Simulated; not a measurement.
**Calculated with an electronic-structure code: VF₃, relaxation**

input.yaml:

```yaml
crystal:
  lattice:
    - [5.17526874, 0.0, 0.0]
    - [-2.58763437, 4.48191721, 0.0]
    - [-2.58763437, 1.49397207, 4.50186129]
  atoms:
    - { symbol: V, position: [0.0, 0.0, 0.0], spin: 2.0 }
    - { symbol: V, position: [0.5, 0.5, 0.5], spin: 2.0 }
    - { symbol: F, position: [0.144, 0.25, 0.25] }
    - { symbol: F, position: [0.75, 0.644, 0.25] }
    - { symbol: F, position: [0.356, 0.856, 0.25] }
    - { symbol: F, position: [0.856, 0.75, 0.75] }
    - { symbol: F, position: [0.25, 0.356, 0.75] }
    - { symbol: F, position: [0.644, 0.144, 0.75] }
  symmetry: { detect: false, time_reversal: true }
kpoints:
  mp_grid: { grid: [5, 5, 5], shift: [0, 0, 0] }
magnetization:
  spin_polarized: true
scf:
  occupations: { method: fermi_dirac }
  lower_state_search: "off"
hamiltonian:
  pseudopotentials: { kind: paw }
  xc: r2scan
basis:
  ecutwfc: 500
  fft_grid_basis: typed
relax:
  max_steps: 60
  cell: { p_target: 0.0 }
  f_tol: 0.03
output:
  forces: true
  stress: true
  eigenvalues: true
  bader: true
  populations: true
  elf: true
  write_potential: true
  volumetric_format: npy
  dos:
    e_range: [-12, 8]
    de: 0.05
    projected: { site_lists: { F: [F], V: [V] } }
  write_density: true
checkpoint:
  read: saved_state
```

Launch command:

```bash
dft run input.yaml --threads 2 --pin off --max-ram 4096MiB --backend cpu --events-out ev --progress --plain --runs-dir out
```

Origin of the cell: a known structure type with other elements, at an estimated volume, so it need not be a known compound.

The smearing width isn't typed, so it takes its default of 0.1 eV.

The saved state is a converged single point of the same cell, with its larger moments on V1 up, V2 up.

The program first moved the atoms by about 0.01 Å at random, to leave a saddle point that the symmetry would hold.

Output (shortened):

```
the start keeps a symmetry that the run doesn't impose, so 8 atoms are moved at random by 1.00e-2 Å, to let the relaxation leave a saddle point. relax.escape_saddle: false keeps them in place
Pseudopotentials: kind: paw
Pseudopotential: V, paw, valence charge 13, recommended cutoff 500 eV (meta_gga), V.paw
Pseudopotential: F, paw, valence charge 7, recommended cutoff 500 eV (meta_gga), F.paw
Functional definition: r2SCAN
  exchange = r2scan_x(k0 = k0, k1 = k1, a1 = a1)
  correlation = r2scan_c
Crystal: 8 atoms, lattice volume = 104.421 Å³
Basis set: ecut = 500 eV, 2663 PW (Γ), exchange–correlation on 160×160×160 points (64 copies of the dense FFT grid, shifted against one another)
Bands: 44, of which v1, the nominal top of the filled ones, is band 34 counted from 1 (33 counted from 0)
Symmetry: 1 space group operations
[… 9 lines left out …]
Starting moments: Σ|m| = 4 μB on 2 of 8 sites; this step starts from the density that it was given
Functional: x = r2scan, c = r2scan; τ floored in thin density (d = 2e-4 eV/Å³)
SCF iter   1: F=-10701.467221 eV  HF=-10701.021665 eV  Δρ=9.91e-3  dr2=1.51e-2  dr2_τ=1.19e-2  dr2_m=1.22e-2  M=4.000 μB ∫|m|=4.103 μB
SCF iter   2: F=-10701.482943 eV  HF=-10701.300110 eV  Δρ=5.67e-3  dr2=7.63e-3  dr2_τ=7.93e-2  dr2_m=2.85e-4  M=4.000 μB ∫|m|=4.097 μB  κ⁻¹=1.0e0(r=1)
SCF iter   3: F=-10701.487515 eV  HF=-10701.487003 eV  Δρ=4.89e-4  dr2=1.86e-4  dr2_τ=4.68e-5  dr2_m=8.56e-6  M=4.000 μB ∫|m|=4.097 μB  κ⁻¹=1.6e-2(r=2)
SCF iter   4: F=-10701.487577 eV  HF=-10701.487459 eV  Δρ=2.92e-4  dr2=8.35e-5  dr2_τ=1.29e-5  dr2_m=4.83e-6  M=4.000 μB ∫|m|=4.097 μB  κ⁻¹=1.9e-3(r=3)
SCF iter   5: F=-10701.487618 eV  HF=-10701.487592 eV  Δρ=1.09e-4  dr2=9.48e-6  dr2_τ=1.73e-6  dr2_m=2.13e-6  M=4.000 μB ∫|m|=4.097 μB
SCF iter   6: F=-10701.487620 eV  HF=-10701.487609 eV  Δρ=6.35e-5  dr2=5.82e-6  dr2_τ=7.40e-7  dr2_m=5.19e-8  M=4.000 μB ∫|m|=4.097 μB  κ⁻¹=1.0e0(r=1)
SCF iter   7: F=-10701.487621 eV  HF=-10701.487617 eV  Δρ=3.91e-5  dr2=2.53e-6  dr2_τ=2.58e-7  dr2_m=2.20e-8  M=4.000 μB ∫|m|=4.097 μB  κ⁻¹=2.9e-1(r=2)
SCF iter   8: F=-10701.487622 eV  HF=-10701.487621 eV  Δρ=1.14e-5  dr2=4.91e-7  dr2_τ=7.82e-9  dr2_m=4.39e-9  M=4.000 μB ∫|m|=4.097 μB  κ⁻¹=4.9e-2(r=3)
SCF iter   9: F=-10701.487622 eV  HF=-10701.487621 eV  Δρ=8.06e-6  dr2=1.66e-7  dr2_τ=6.13e-9  dr2_m=2.88e-9  M=4.000 μB ∫|m|=4.097 μB  κ⁻¹=2.2e-2(r=4)
SCF iter  10: F=-10701.487622 eV  HF=-10701.487622 eV  Δρ=6.24e-6  dr2=6.53e-8  dr2_τ=5.27e-9  dr2_m=1.87e-9  M=4.000 μB ∫|m|=4.097 μB
relax step   1: F+E_penalty+E_count = -10701.488187 eV  Δ(F+E_penalty+E_count) = +0.000e0 eV  max|allowed force component| = 3.449e-1 eV/Å  Δτ_max = 0.0000 Å  P = -3.069 GPa  Ω = 104.421 Å³ […]
relax step   2: F+E_penalty+E_count = -10701.522179 eV  Δ(F+E_penalty+E_count) = -3.399e-2 eV  max|allowed force component| = 2.049e-1 eV/Å  Δτ_max = 0.0111 Å  P = -1.335 GPa  Ω = 102.606 Å³ […]
relax step   3: F+E_penalty+E_count = -10701.538535 eV  Δ(F+E_penalty+E_count) = -1.636e-2 eV  max|allowed force component| = 5.838e-2 eV/Å  Δτ_max = 0.0228 Å  P = +0.363 GPa  Ω = 100.717 Å³ […]
relax step   4: F+E_penalty+E_count = -10701.540375 eV  Δ(F+E_penalty+E_count) = -1.840e-3 eV  max|allowed force component| = 5.181e-2 eV/Å  Δτ_max = 0.0111 Å  P = +0.179 GPa  Ω = 100.615 Å³ […]
relax step   5: F+E_penalty+E_count = -10701.542842 eV  Δ(F+E_penalty+E_count) = -2.467e-3 eV  max|allowed force component| = 1.244e-1 eV/Å  Δτ_max = 0.0494 Å  P = -0.344 GPa  Ω = 99.930 Å³ […]
relax step   6: F+E_penalty+E_count = -10701.545218 eV  Δ(F+E_penalty+E_count) = -2.377e-3 eV  max|allowed force component| = 8.766e-2 eV/Å  Δτ_max = 0.0180 Å  P = -0.244 GPa  Ω = 100.128 Å³ […]
relax step   7: F+E_penalty+E_count = -10701.550016 eV  Δ(F+E_penalty+E_count) = -4.797e-3 eV  max|allowed force component| = 8.772e-2 eV/Å  Δτ_max = 0.0182 Å  P = -0.217 GPa  Ω = 99.912 Å³ […]
relax step   8: F+E_penalty+E_count = -10701.304246 eV  Δ(F+E_penalty+E_count) = +2.458e-1 eV  max|allowed force component| = 1.154e0 eV/Å  Δτ_max = 0.1961 Å  P = +1.867 GPa  Ω = 97.350 Å³  e […]
relax step   9: F+E_penalty+E_count = -10701.553331 eV  Δ(F+E_penalty+E_count) = -3.315e-3 eV  max|allowed force component| = 4.611e-2 eV/Å  Δτ_max = 0.0223 Å  P = +0.012 GPa  Ω = 99.777 Å³ […]
relax step  10: F+E_penalty+E_count = -10701.552401 eV  Δ(F+E_penalty+E_count) = +9.296e-4 eV  max|allowed force component| = 6.263e-2 eV/Å  Δτ_max = 0.0284 Å  P = -0.141 GPa  Ω = 100.009 Å³ […]
relax step  11: F+E_penalty+E_count = -10701.554347 eV  Δ(F+E_penalty+E_count) = -1.016e-3 eV  max|allowed force component| = 8.953e-3 eV/Å  Δτ_max = 0.0138 Å  P = +0.006 GPa  Ω = 99.745 Å³ […]
relax step  12: F+E_penalty+E_count = -10701.554435 eV  Δ(F+E_penalty+E_count) = -8.823e-5 eV  max|allowed force component| = 4.056e-3 eV/Å  Δτ_max = 0.0030 Å  P = -0.005 GPa  Ω = 99.697 Å³ […]
relax step  13: F+E_penalty+E_count = -10701.549298 eV  Δ(F+E_penalty+E_count) = +5.136e-3 eV  max|allowed force component| = 3.800e-3 eV/Å  Δτ_max = 0.0000 Å  P = +0.030 GPa  Ω = 99.697 Å³  stress off target by 5.49e-2 GPa […]
relax step  14: F+E_penalty+E_count = -10701.549264 eV  Δ(F+E_penalty+E_count) = +3.459e-5 eV  max|allowed force component| = 1.593e-3 eV/Å  Δτ_max = 0.0008 Å  P = -0.019 GPa  Ω = 99.741 Å³ […]
relax step  15: F+E_penalty+E_count = -10701.549301 eV  Δ(F+E_penalty+E_count) = -3.727e-5 eV  max|allowed force component| = 1.568e-3 eV/Å  Δτ_max = 0.0000 Å  P = -0.019 GPa  Ω = 99.741 Å³  stress off target by 2.57e-2 GPa […]
SCF 16 converged in 8 iterations: F = -10701.549301 eV  dr2 = 7.40e-11
basis re-selected at this cell: Δ(F+E_penalty+E_count) = -3.727e-5 eV, ΔP = -0.000 GPa vs the last step (what re-selecting the basis moved, of the pressure what is left beyond the Pulay corre […]
SCF converged after 8 iterations
Stability not checked: this state was not tested for a lower state beside it, because the mixer in use, unlike msr1, does not test its closes by its own steps (another_mixer; see scf.mixing.algorithm and scf.lower_state_search)
Magnetization: 4.0000 μB (36.0000 up, 32.0000 down)
Absolute magnetization: 4.1108 μB (∫|ρ↑−ρ↓|, with the PAW one-centre terms)
Spin contamination: 0.0139 ħ² per cell (⟨S²⟩ above its minimum at these occupations)
Per-site moments (μB) at R_I (Å): [(1.530780, 0.785752), (1.530798, 0.785761), (0.015151, 0.785776), (0.001343, 0.794442), (0.015148, 0.785767), (0.015144, 0.785752), (0.001344, 0.794452), (0.015149, 0.785761)]
Free energy (F): -10701.549301 eV
Harris-Foulkes:  -10701.549301 eV  (|F-HF|=6.18e-11)
Internal energy: -10701.526321 eV  (E = F + TS)
E sigma→0 (E₀):  -10701.537811 eV
Entropy (-TS):   -0.022980 eV (-2.872 meV/atom)
Fermi energy:    5.765562 eV
--- Per-component energies (eV) ---
  E_band       = -891.033756
  E_kinetic    = 1912.023111
  E_local      = -6748.277915  (includes V_loc(G=0)·N_el)
  E_nonlocal   = 348.383270
  E_hartree    = 2702.406855
  E_xc         = -725.130353
  E_vxc        = -1059.305282  (∫ρ·V_xc dr)
  E_paw        = -3461.816568  (= ΣΔE_a)
  E_vpaw       = -823.802525  (= ΣTr[D̂ρ^β])
  E_aug_tail   = 0.006783  (compensation charges beyond the density's cutoff)
  E_vtau       = 75.124828  (kinetic-family band-sum trace: ∫τ·v_τ [+ j·A + Jᵃ·Aᵃ] dr)
  E_ewald      = -4728.401592
  E_core_change = -0.719911  (= ΣΔE_core)
  E_smearing   = -0.022980  (= −TS)
  Σ components = -10701.549301   (vs F -10701.549301, Δ=0.00e0)
--- Forces (eV/Å), atoms counted from 1 ---
  atom   1  V     -0.000192     0.000326     0.000162
  atom   2  V     -0.000056     0.000653     0.000369
  atom   3  F      0.001216    -0.000159     0.000489
  atom   4  F      0.000425     0.000522    -0.000773
  atom   5  F     -0.000103    -0.001568     0.000109
  atom   6  F     -0.001203    -0.000451    -0.000865
  atom   7  F     -0.000345    -0.000823     0.000625
  atom   8  F      0.000259     0.001505    -0.000116
  max |Σ_I F_I| component: 5.57e-6 eV/Å
--- Stress (GPa, compression-positive) ---
       -0.013651      -0.001150       0.002406
       -0.001221      -0.021982      -0.004227
        0.002444      -0.004217      -0.020864
  P = ⅓ Tr σ = -0.0188 GPa (-0.188 kbar)
--- Relaxed structure (13 steps of the walk, 11 accepted, 2 SCFs on fresh bases) ---
  F+E_penalty+E_count = -10701.549301 eV   max|allowed force component| = 1.568e-3 eV/Å   (the final SCF, on the basis selected at the relaxed cell)
  cell:  # Å, volume = 99.7411 Å³
    - [5.083818, 0.026806, 0.018447]
    - [-2.518694, 4.362312, 0.000441]
    - [-2.518124, 1.454876, 4.477890]
  atoms:
    - { symbol: V, position: [0.000346, 0.000843, 0.000380] }
    - { symbol: V, position: [0.500341, 0.500838, 0.500380] }
    - { symbol: F, position: [0.127910, 0.252013, 0.241841] }
    - { symbol: F, position: [0.750425, 0.639665, 0.250484] }
    - { symbol: F, position: [0.372880, 0.866028, 0.258825] }
    - { symbol: F, position: [0.872784, 0.749685, 0.758921] }
    - { symbol: F, position: [0.250279, 0.362035, 0.750293] }
    - { symbol: F, position: [0.627805, 0.135655, 0.741944] }
--- Löwdin populations: 8 sites ---
  site symbol       q [e]    m [muB]
     0      V     11.3941     1.9490
     1      V     11.3941     1.9490
     2      F      7.5100     0.0150
     3      F      7.4949    -0.0015
     4      F      7.5099     0.0150
     5      F      7.5100     0.0150
     6      F      7.4949    -0.0015
     7      F      7.5099     0.0150
  spilling = 0.002679 (of n_electrons = 68.000000)
--- Bader charges: 8 sites ---
  site symbol  charge [e]  shift [e]    m [muB]
     0      V      2.1354     0.0011     1.8659
     1      V      2.1354     0.0011     1.8659
     2      F     -0.7136     0.0003     0.0504
     3      F     -0.7083     0.0004     0.0333
     4      F     -0.7135     0.0003     0.0504
     5      F     -0.7135     0.0003     0.0504
     6      F     -0.7083     0.0004     0.0333
     7      F     -0.7135     0.0003     0.0504
  estimated error of the sums over rays = 1.8e-4 e
```

The starting structure.

Space group R-3c (No. 167); the run's cell has a = 5.175 Å, b = 5.175 Å, c = 5.403 Å, α = 61.39°, β = 118.61°, γ = 120.00°. Shortest distances: F–V 1.95 Å, F–F 2.76 Å.

The relaxed structure.

Space group C2/c (No. 15); the run's cell has a = 5.084 Å, b = 5.037 Å, c = 5.339 Å, α = 61.84°, β = 117.85°, γ = 119.70°. Shortest distances: F–V 1.90 Å, F–F 2.70 Å.

* Free energy lowered by: 7.6 meV/atom
* Volume change: -4.48 %
* Final pressure: -0.02 GPa
* Relaxation steps listed: 15
* Site moments at the end (small spheres, which read low): V1 +1.5, V2 +1.5 μB
* Total moment: 4.00 μB

Caveats: the k mesh is coarse if the cell is a metal; the program displaced the start to leave a saddle point.

Time: 31 min on 2 threads of Arm Neoverse V2, on a shared host, peak memory 1 GiB, from a saved density.
